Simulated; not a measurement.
# Property card for two-dimensional YGe2N4

YGe₂N₄:
```xyz
7
Lattice="3.2319 0.0000 0.0000 -1.6159 2.7989 0.0000 0.0000 0.0000 41.0000" Properties=species:S:1:pos:R:3 pbc="T T F"
N      0.0000     1.8659    16.7223
Ge     1.6159     0.9330    17.2962
N      1.6159     0.9330    19.1554
Y      0.0000     0.0000    20.5000
N      0.0000     1.8659    21.8446
Ge     0.0000     1.8659    23.7038
N      1.6159     0.9330    24.2777
```
The run is spin-polarised; directions of the spins, atom by atom: 0 0 ↑ 0 ↑ 0 0.
Free-standing layer in the xy plane with vacuum along z and no interaction between images.

Method: the unnamed program at the PBE level (PAW). Lattice and atoms are relaxed at this level; other levels are named.

**Structure**

| Property | Result |
|---|---|
| In-plane lattice | a = 3.232 Å |
| Distance between the outermost nuclei | 7.56 Å |

**Electronic structure**

| Property | Value |
|---|---|
| Electronic character | metallic |
| Work function | 6.76 eV |

**Magnetism**

| Quantity | Result |
|---|---|
| Magnetic order | ferromagnetic |
| Net moment | 0.11 μB per atom |

Space group P-3m1 (MA2Z4 (octahedral core, outer Z over the far inner Z)-type). The layer was typed in or built on a layer type; whether it exists free-standing was not checked. The PBE relaxation kept the symmetry of its start; its stability against distortions is not shown here. Magnetic state: ferromagnetic, the only order run, not a proven ground state. The moment sits mainly on the two inner N atoms; an order with these two antiparallel was not run. No Hubbard U is applied.

Potentials: the later of the program's two PAW sets.
